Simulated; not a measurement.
Cu:
```xyz
1
Lattice="2.3874 0.0000 0.0000 -1.1937 2.0676 0.0000 0.0000 0.0000 26.0000" Properties=species:S:1:pos:R:3 pbc="T T F"
Cu     0.0000     0.0000    13.0000
```
The layer is periodic in x and y and isolated along z.

Relaxed with r²SCAN+D4. Special points in fractions of this cell's reciprocal vectors: Γ (0.000, 0.000, 0.000); M (0.500, 0.000, 0.000); K (0.333, 0.333, 0.000).

### Question
List the band energies nearest the Fermi level at these points for plane-wave PAW r²SCAN+D4.

### Answer
In eV from the Fermi level; about four levels below and three above (degenerate sets whole), none deeper than 8.9 eV; … stands for higher levels left out; points with the same levels are listed once.

```json
[
 {"k": "Γ", "below": "-2.50 -2.50 -2.49 -1.19 -1.19", "above": "0.46 …"},
 {"k": "M", "below": "-3.09 -1.53 -1.50 -0.75", "above": "2.03 …"},
 {"k": "K", "below": "-2.88 -2.88 -2.43 -2.43 -1.52", "above": "…"}
]
```

Space group P6/mmm (flat triangular-type). The layer was typed in or built on a layer type; whether it exists free-standing was not checked. It is flat by the symmetry kept. The cell was relaxed with r²SCAN+D4 under the symmetry of its start; whether a distortion lowers the energy is not shown. The run is not spin-polarised. The Fermi level used as zero is from a 30×30 k-mesh and lies at -4.90 eV from the vacuum level; a 48×48 mesh puts it at -4.72 eV. All levels listed may thus shift together by that difference, while their spacings stay. The pairwise dispersion correction was not fitted to metals.

Potentials: the later of the program's two PAW sets.
